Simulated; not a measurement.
Hg:
```xyz
1
Lattice="2.0683 1.1942 1.9809 -2.0683 1.1942 1.9809 0.0000 -2.3883 1.9809" Properties=species:S:1:pos:R:3 pbc="T T T"
Hg     0.0000     0.0000     0.0000
```

Relaxed with PBE. Special points in fractions of this cell's reciprocal vectors: Γ (0.000, 0.000, 0.000); T (0.500, 0.500, 0.500); H2 (0.591, 0.409, 0.500); H0 (0.500, -0.409, 0.409); L (0.500, 0.000, 0.000); S0 (0.454, -0.454, 0.000); S2 (0.546, 0.000, 0.454); F (0.500, 0.000, 0.500).

### Question
List the band energies nearest the Fermi level at these points for DFT-PBE with PAW potentials.

### Answer
In eV from the Fermi level; about four levels below and three above (degenerate sets whole), none deeper than 8.9 eV; … stands for higher levels left out; points with the same levels are listed once.

```
k                           below           above
--  -----------------------------  --------------
Γ   -7.50 -7.50 -5.86 -5.86 -5.82     9.66 9.66 …
T         -7.01 -7.01 -5.31 -5.31     2.90 3.30 …
H2        -7.01 -6.91 -5.56 -5.38  1.99 3.23 5.16
L         -6.23 -5.81 -2.80 -1.27         12.07 …
S0        -6.23 -6.21 -5.40 -0.23     1.16 2.65 …
F         -7.20 -6.23 -6.21 -5.32  0.24 1.00 2.46
```

Space group R-3m (simple rhombohedral). Symmetry was held in the PBE relaxation. The substance is a gas or liquid at ambient conditions; this is its low-temperature solid. The volume moved by 28 % from the start of the relaxation. Scalar-relativistic: spin–orbit coupling is off unless named, which matters more the heavier the elements.

Potentials: the later of the program's two PAW sets.
